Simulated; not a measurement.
**Property card for AlB$_{2}$**

AlB2:
```
CELL_PARAMETERS angstrom
      2.97448     0.00000     0.00000
     -1.48724     2.57598     0.00000
      0.00000     0.00000     3.22862
ATOMIC_POSITIONS crystal
  Al 0.00000 0.00000 0.00000
  B  0.66667 0.33333 0.50000
  B  0.33333 0.66667 0.50000
```

Space group P6/mmm (No. 191); conventional cell a = b = 2.974 Å, c = 3.229 Å, α = β = 90.00°, γ = 120.00°.

Method: DFT-LDA with PAW potentials. Geometry: relaxed at this level of theory. Other levels are named where they apply.

Cell and energy:

```
Quantity                                                     Result
-----------------------------------------------------  ------------
Volume per atom                                             8.25 Å³
Density                                                  3.26 g/cm³
Formation energy from the elements (no fitted shifts)  -75 meV/atom
```

Electronic structure:

```
Quantity                                                                     Value
------------------------------------  --------------------------------------------
Electronic character                                             metallic (no gap)
Density of states at the Fermi level  0.12 states/eV per atom (mean over ±0.08 eV)
```

Mechanics:

```
Quantity                                                                                       Value
--------------------------------------------  ------------------------------------------------------
Bulk modulus (Birch–Murnaghan fit)                                                           192 GPa
Pressure derivative B′                                                                           4.0
Elastic constants (relaxed ions, GPa)         C11 = 595, C12 = 104, C13 = 2.5, C33 = 427, C44 = 46.3
Mechanical stability                                          stable (all eigenvalues of C positive)
Hill bulk and shear moduli                                                           199 and 129 GPa
Young's modulus                                                                              319 GPa
Poisson's ratio                                                                                 0.23
Debye temperature from the elastic constants                                                  1030 K
```

Phonons:

```
Property                                       Result
-----------------------------  ----------------------
Highest zone-centre frequency               29.87 THz
Zone-centre stability          no imaginary mode at Γ
```

Symmetry was held in the LDA relaxation. As this level gives no gap, shear constants depend on the k-mesh and smearing (Fermi–Dirac, 0.1 eV here). As this level gives no gap, phonon frequencies hold no LO–TO term and depend on the k-mesh and smearing (Fermi–Dirac, 0.1 eV here). The references are the lowest solids computed at this level, not always the standard phases.

Potentials: the later of the program's two PAW sets.
